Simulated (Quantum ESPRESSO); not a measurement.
Field gradients of LiP(HO)$_{2}$ from the PAW reconstruction of the field gradient on a scalar-relativistic PBE ground state (a modified build of Quantum ESPRESSO, JTH datasets), 30 Ha, k-mesh 5×5×4 through Γ:

```
LiH2O2P
1.0
    4.79439    -2.70076     0.00000
    4.79439     2.70076     0.00000
   -2.13947     0.00000     6.30213
Li H P O
2 4 2 4
Direct
  0.25045   0.74955   0.00000
  0.74955   0.25045   0.00000
  0.63625   0.04961   0.40682
  0.36375   0.95039   0.59318
  0.95039   0.36375   0.59318
  0.04961   0.63625   0.40682
  0.80929   0.80929   0.26701
  0.19071   0.19071   0.73299
  0.91630   0.91630   0.14011
  0.08370   0.08370   0.85989
  0.64413   0.64413   0.14963
  0.35587   0.35587   0.85037
```
The cell was made here from a computed Materials Project entry: strained by -2 % along the unique axis and by +1 % across it, atoms relaxed (PBE without dispersion, pw.x of Quantum ESPRESSO, symmetry kept). The parent is LiP(HO)2 in C2/m; whether this form has been observed was not checked. Stability against distortions was not tested.

Vzz is the sum of three terms, each taken along its main axis: the smooth valence density, the ions (nucleus and frozen core) with the augmentation charges of all other spheres, and the all-electron minus smooth density in the atom's own sphere. The split hangs on the datasets.  Cores are frozen. Against all-electron runs on small test molecules, this scheme's |Vzz| missed by −3 to +1 % on H, −2 to +6 % on O. P had no test against all-electron runs.

| site | smooth valence density | ions and other spheres | own sphere | Vzz (a.u.) |
|---|---|---|---|---|
| H (atoms 3, 4, 5, 6) | -0.455 | 0.615 | [?] | [?] |
| P (atoms 7, 8) | 0.073 | -0.068 | [?] | [?] |
| O1 (atoms 9, 10) | -0.315 | 0.544 | [?] | [?] |
| O2 (atoms 11, 12) | -0.313 | 0.543 | [?] | [?] |

Complete the blanks.


- H (atoms 3, 4, 5, 6), own sphere: -0.001
- H (atoms 3, 4, 5, 6), Vzz (a.u.): 0.159
- P (atoms 7, 8), own sphere: 0.077
- P (atoms 7, 8), Vzz (a.u.): 0.082
- O1 (atoms 9, 10), own sphere: 0.614
- O1 (atoms 9, 10), Vzz (a.u.): 0.844
- O2 (atoms 11, 12), own sphere: 0.617
- O2 (atoms 11, 12), Vzz (a.u.): 0.846
